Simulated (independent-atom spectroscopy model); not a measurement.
Microprobe k-ratios of CsBe₂BO₃F₂

Material: CsBe₂BO₃F₂, density 3.207 g/cm³ (from a DFT-relaxed cell). k-ratios are calculated against notional pure-element standards by Monte Carlo with 8000 tracks; absorption is included, secondary fluorescence is not, and H to Be give no line. Absorption of lines under 1 keV comes from tables that are poor there, so their k-ratios are uncertain by tens of per cent; lines near an edge of the matrix are ill-defined too.

Beam 15 keV at normal incidence, take-off angle 52.5°.

```
 line  mass share (%)  k-ratio  k / mass fraction  escaping fraction  mean depth (nm)
Cs Lα            53.6    0.448               0.84               0.96              470
 B Kα             4.4   0.0116               0.27               0.08              620
 O Kα            19.4   0.0662               0.34               0.21              600
 F Kα            15.3   0.0514               0.34               0.24              590
```

Run: 0.74 s of CPU time on 1 thread of Intel(R) Xeon(R) Processor @ 2.60GHz (shared host), peak memory 0.87 GiB. The time includes the standards where they had not yet been cached.
